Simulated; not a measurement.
An input:

Input:
```yaml
crystal:
  lattice:
    - [3.8568140665, 0.0, 0.0]
    - [0.0, 3.8568140665, 0.0]
    - [0.0, 0.0, 6.112069521]
  atoms:
    - { symbol: Mg, position: [0.0, 0.5, 0.318571091] }
    - { symbol: Mg, position: [0.5, 0.0, 0.681428909] }
    - { symbol: Co, position: [0.0, 0.0, 0.0] }
    - { symbol: Co, position: [0.5, 0.5, 0.0] }
    - { symbol: Ge, position: [0.0, 0.5, 0.7754384399] }
    - { symbol: Ge, position: [0.5, 0.0, 0.2245615601] }
kpoints:
  mp_grid: { grid: [11, 11, 7] }
hamiltonian:
  xc: r2scan
  pseudopotentials: { kind: paw }
scf:
  occupations: { method: gaussian, width: 0.05 }
relax:
  f_tol: 0.01
  max_steps: 60
  cell: { stress_tol: 0.015 }
output: { eigenvalues: true }
```

### Question
How many symmetry operations and irreducible k-points will the run report?

### Answer
16 operations, 84 of 847 k-points.

### Question
With a cutoff of 500 eV, how many plane waves at Γ?

### Answer
2275.

It took around 2.1 core-minutes (rough) on shared server cores.

Space group P4/nmm. The workflow started from a Materials Project entry (that database holds measured and hypothetical structures alike); the Crystallography Open Database copy checked does not list it. Whether it is the stable phase at ambient conditions was not checked. The r²SCAN relaxation kept the symmetry of its start; whether a distortion lowers the energy is not shown. The run is not spin-polarised.

Potentials: the later of the program's two PAW sets.

The program is a plane-wave DFT code.
